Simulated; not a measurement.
# How far is this GaS3 from the hull?

All numbers below come from DFT PBE, scalar-relativistic, plane waves, PAW. Settings: cutoff 420 eV, Γ-centred meshes spaced at most about 0.3 Å⁻¹, and about 0.25 Å⁻¹ or finer for metals (2π included), Gaussian smearing. No spin polarisation.

Energies over the elements count from the elements' standard structures at the same level, with no fitted energy shifts.

These are static total energies at zero pressure. No dispersion correction is applied, so the spacing and binding between layers, chains or molecules are poorly described (GaS3 P-31m). The reference form of S is held partly by dispersion forces, which this level lacks.

The competitors are the elements and 2 reference phases of this chemical system (from databases or known types: Ga2S3, GaS), relaxed at the same level; other known phases may be missing.

The candidate was reached from: TiCl3 type (P-31m).

```xyz
8
Lattice="5.2286 0.0000 0.0000 -2.6143 4.5281 0.0000 0.0000 0.0000 7.6141" Properties=species:S:1:pos:R:3 pbc="T T T"
Ga    2.6143    1.5094    0.0000
Ga    0.0000    3.0188    0.0000
S     1.8634    3.2275    6.0033
S     0.7509    1.3006    1.6108
S    -0.7509    1.3006    6.0033
S     1.5018    0.0000    6.0033
S     3.7268    0.0000    1.6108
S    -1.8634    3.2275    1.6108
```

The lowest competing mixture at this composition:

| phase | space group | source | share of atoms | ΔE_f (eV/atom) |
| --- | --- | --- | --- | --- |
| S | - | element | 0.3750 | -0.0011 |
| Ga2S3 | Cc (No. 9) | COD | 0.6250 | -0.671 |

The lowest database cell of S (-0.0011) lies slightly below the reference, hence the non-zero entry.

Problem. What are the hull's energy here, the candidate's formation energy and its margin?

Solution. The hull lies at -0.420 eV/atom, the weighted sum of the last column. The candidate has 0.233 eV/atom, which is 0.65 eV/atom above it. The candidate matches no cell in the subsets of the Crystallography Open Database and the Materials Project at hand. The margin is far too high for a likely synthesis. Shaken at random and relaxed again it fell by 0.50 eV/atom, so it probably isn't a firm minimum.
